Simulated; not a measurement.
Input file for the program:

Input:
```yaml
crystal:
  lattice:
    - [2.78954, 0.0, 0.0]
    - [0.0, 2.78954, 0.0]
    - [0.0, 0.0, 3.945]
  atoms:
    - { symbol: Rh, position: [0.0, 0.0, 0.0] }
    - { symbol: Ag, position: [0.5, 0.5, 0.5] }
kpoints:
  mp_grid: { grid: [12, 12, 8] }
basis: { xc_grid: 2 }
hamiltonian:
  xc: pbe
  pseudopotentials: { paw: { folder: ./paw }, kind: paw }
scf:
  occupations: { method: gaussian, width: 0.1 }
relax:
  f_tol: 0.02
  max_steps: 150
  cell: {}
output: { eigenvalues: true }
```

Output (shortened):

```
Pseudopotential: Rh, paw, valence charge 17
Pseudopotential: Ag, paw, valence charge 19
Functional definition: PBE
Crystal: 2 atoms, lattice volume = 30.698 Å³
Basis set: ecut = 420 eV, 609 PW (Γ), exchange–correlation on 40×40×54 points (8 copies of the dense FFT grid, shifted against one another)
Bands: 22, of which v1, the nominal top of the filled ones, is band 18 counted from 1 (17 counted from 0)
Symmetry: 16 space group operations
Space group: P4/mmm (ITA 123), of the structure as read, at distance tolerance 3.1e-5 Å
k-points: 140 of 1152
SCF 1 converged in 8 iterations: F = -13992.810593 eV  dr2 = 2.96e-8
relax step   1: F+E_penalty+E_count = -13992.81059301 eV  Δ(F+E_penalty+E_count) = +0.000e0 eV  max|allowed force component| = 0.0 eV/Å  Δτ_max = 0.0000 Å  P = +4.808 GPa  Ω = 30.698 Å³  (8 SCF iters, dr2 threshold 1.00e-7 eV, accepted)
Crystal: 2 atoms, lattice volume = 32.290 Å³
Basis set: ecut = 420 eV, 649 PW (Γ), exchange–correlation on 40×40×54 points (8 copies of the dense FFT grid, shifted against one another)
SCF 2 converged in 7 iterations: F = -13992.844283 eV  dr2 = 1.35e-8
relax step   2: F+E_penalty+E_count = -13992.84428291 eV  Δ(F+E_penalty+E_count) = -3.369e-2 eV  max|allowed force component| = 0.0 eV/Å  Δτ_max = 0.0000 Å  P = -3.157 GPa  Ω = 32.290 Å³  energy of the carried Pulay correction = -8.873e-4 eV  (7 SCF iters, …
Crystal: 2 atoms, lattice volume = 31.815 Å³
Basis set: ecut = 420 eV, 651 PW (Γ), exchange–correlation on 40×40×54 points (8 copies of the dense FFT grid, shifted against one another)
SCF 3 converged in 6 iterations: F = -13992.861019 eV  dr2 = 4.13e-8
relax step   3: F+E_penalty+E_count = -13992.86101887 eV  Δ(F+E_penalty+E_count) = -1.674e-2 eV  max|allowed force component| = 0.0 eV/Å  Δτ_max = 0.0000 Å  P = -0.856 GPa  Ω = 31.815 Å³  energy of the carried Pulay correction = -5.730e-4 eV  (6 SCF iters, …
Crystal: 2 atoms, lattice volume = 31.629 Å³
SCF 4 converged in 5 iterations: F = -13992.862601 eV  dr2 = 1.80e-7
relax step   4: F+E_penalty+E_count = -13992.86260099 eV  Δ(F+E_penalty+E_count) = -1.582e-3 eV  max|allowed force component| = 0.0 eV/Å  Δτ_max = 0.0000 Å  P = +0.215 GPa  Ω = 31.629 Å³  energy of the carried Pulay correction = -4.431e-4 eV  (5 SCF iters, …
Crystal: 2 atoms, lattice volume = 31.666 Å³
SCF 5 converged in 4 iterations: F = -13992.862664 eV  dr2 = 2.15e-8
relax step   5: F+E_penalty+E_count = -13992.86266411 eV  Δ(F+E_penalty+E_count) = -6.312e-5 eV  max|allowed force component| = 0.0 eV/Å  Δτ_max = 0.0000 Å  P = +0.000 GPa  Ω = 31.666 Å³  energy of the carried Pulay correction = -4.683e-4 eV  (4 SCF iters, …
Crystal: 2 atoms, lattice volume = 31.666 Å³
Basis set: ecut = 420 eV, 651 PW (Γ), exchange–correlation on 40×40×60 points (8 copies of the dense FFT grid, shifted against one another)
SCF 6 converged in 8 iterations: F = -13992.863179 eV  dr2 = 3.26e-12
relax step   6: F+E_penalty+E_count = -13992.86317857 eV  Δ(F+E_penalty+E_count) = -5.145e-4 eV  max|allowed force component| = 0.0 eV/Å  Δτ_max = 0.0000 Å  P = +0.010 GPa  Ω = 31.666 Å³  stress off target by 2.58e-2 GPa  SCF on the basis re-selected at this …
SCF converged after 8 iterations
Free energy (F): -13992.863179 eV
Harris-Foulkes:  -13992.863179 eV  (|F-HF|=0.00e0)
Internal energy: -13992.842584 eV  (E = F + TS)
E sigma→0 (E₀):  -13992.852881 eV
Entropy (-TS):   -0.020595 eV (-10.297 meV/atom)
Fermi energy:    18.496742 eV
--- Per-component energies (eV) ---
  E_band       = -344.230983
  E_kinetic    = 1002.986725
  E_local      = -3635.799116  (includes V_loc(G=0)·N_el)
  E_nonlocal   = 332.008674
  E_hartree    = 1598.734869
  E_xc         = -359.845402
  E_vxc        = -453.213779  (∫ρ·V_xc dr)
  E_paw        = -7558.269765  (= ΣΔE_a)
  E_vpaw       = -787.683972  (= ΣTr[D̂ρ^β])
  E_aug_tail   = 0.000700  (compensation charges beyond the density's cutoff)
  E_ewald      = -5372.659268
  E_smearing   = -0.020595  (= −TS)
  E_closure    = 0.000000  (closes the sum)
  Σ components = -13992.863179   (vs F -13992.863179, Δ=0.00e0)
--- Forces (eV/Å), atoms counted from 1 ---
  atom   1  Rh     0.00000000     0.00000000     0.00000000
  atom   2  Ag     0.00000000     0.00000000     0.00000000
  max |Σ_I F_I| component: 0.0 eV/Å
--- Stress (GPa, compression-positive) ---
        0.002744       0.000000       0.000000
        0.000000       0.002744       0.000000
        0.000000       0.000000       0.025756
  P = ⅓ Tr σ = 0.0104 GPa (0.104 kbar)
--- Band table (eV; the first three rows and the last of 140) ---
  k-point 0: bands = ["-73.3354", "-59.3434", "-36.7792", "-36.7242", "-36.7242", "-27.1287", "-27.1287", "-27.1205", "11.1296", "12.4973", "12.5624", "14.6933", "14.6933", "15.1423", "15.5679", "16.3443", "18.6502", "18.6502", "18.9919", "20.0977", "26.3991", "31.6766"]
  k-point 1: bands = ["-73.3354", "-59.3434", "-36.7791", "-36.7242", "-36.7242", "-27.1288", "-27.1288", "-27.1212", "11.2804", "12.5230", "12.6241", "14.7306", "14.7306", "15.1012", "15.5719", "16.2414", "18.5602", "18.5602", "18.9852", "19.3923", "27.3510", "31.9752"]
  k-point 2: bands = ["-73.3354", "-59.3435", "-36.7787", "-36.7242", "-36.7242", "-27.1289", "-27.1289", "-27.1230", "11.6981", "12.5881", "12.8059", "14.8264", "14.8264", "14.9989", "15.5815", "15.9192", "18.0630", "18.3411", "18.3411", "18.9688", "29.4511", "32.8215"]
  k-point 139: bands = ["-73.3099", "-59.2820", "-36.8698", "-36.8698", "-36.7487", "-27.4242", "-27.4242", "-27.0574", "12.6471", "13.6025", "13.6025", "14.4314", "15.0170", "15.7347", "15.7347", "16.4047", "17.9793", "20.0772", "26.1846", "26.1846", "26.4550", "26.4550"]
--- Relaxed structure (5 steps of the walk, 5 accepted, 1 SCFs on fresh bases) ---
  F+E_penalty+E_count = -13992.86317857 eV   max|allowed force component| = 0.0 eV/Å   (the final SCF, on the basis selected at the relaxed cell)
  cell:  # Å, volume = 31.6659 Å³
    - [2.733028692090819, 0.0, 0.0]
    - [0.0, 2.733028692090819, -5.7324431400169426e-86]
    - [0.0, -2.0267219852885098e-86, 4.239396520890511]
  atoms:
    - { symbol: Rh, position: [0.0, 0.0, 0.0] }
    - { symbol: Ag, position: [0.5, 0.5, 0.49999999999999994] }
```

Cost: very roughly 30 core-seconds on shared cores.

The start of the workflow was typed in or built on a structure type; neither database checked (COD, Materials Project) lists it. Whether it is the stable phase at ambient conditions was not checked. The PBE relaxation kept the symmetry of its start; its stability against distortions is not shown here. No spin polarisation was allowed. Its formation energy is positive at this level, so this hypothetical ordered alloy lies above the separate elements Rh and Ag in energy. Scalar-relativistic: spin–orbit coupling is off unless named, which matters more the heavier the elements.

Potentials: the earlier of the program's two PAW sets.

The program is a plane-wave DFT code.
